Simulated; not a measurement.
An input:

Input:
```yaml
crystal:
  lattice:
    - [-2.0166665962, 2.0166665962, 7.4086460467]
    - [2.0166665962, -2.0166665962, 7.4086460467]
    - [2.0166665962, 2.0166665962, -7.4086460467]
  atoms:
    - { symbol: Cs, position: [0.0, 0.0, 0.0] }
    - { symbol: As, position: [0.3429905075, 0.3429905075, 0.0] }
    - { symbol: As, position: [0.6570094925, 0.6570094925, 0.0] }
    - { symbol: Ir, position: [0.75, 0.25, 0.5] }
    - { symbol: Ir, position: [0.25, 0.75, 0.5] }
kpoints:
  mp_grid: { grid: [14, 14, 14] }
hamiltonian:
  xc: r2scan
  pseudopotentials: { kind: paw }
scf:
  occupations: { method: gaussian, width: 0.05 }
relax:
  f_tol: 0.01
  max_steps: 60
  cell: { stress_tol: 0.008 }
output: { eigenvalues: true }
```

How many symmetry operations and irreducible k-points will the run report?

16 operations, 244 of 2744 k-points.

With a cutoff of 500 eV, how many plane waves at Γ?

3091.

It took around 2.5 core-minutes (rough) on shared server cores.

Space group I4/mmm. The first step of the workflow began from a Materials Project structure, measured or hypothetical; the Crystallography Open Database copy checked does not list it. Whether it is the stable phase at ambient conditions was not checked. The cell was relaxed with r²SCAN under the symmetry of its start; its stability against distortions is not shown here. No spin polarisation was allowed. Scalar-relativistic: spin–orbit coupling is off unless named, which matters more the heavier the elements.

Potentials: the later of the program's two PAW sets.

The program is a plane-wave DFT code.
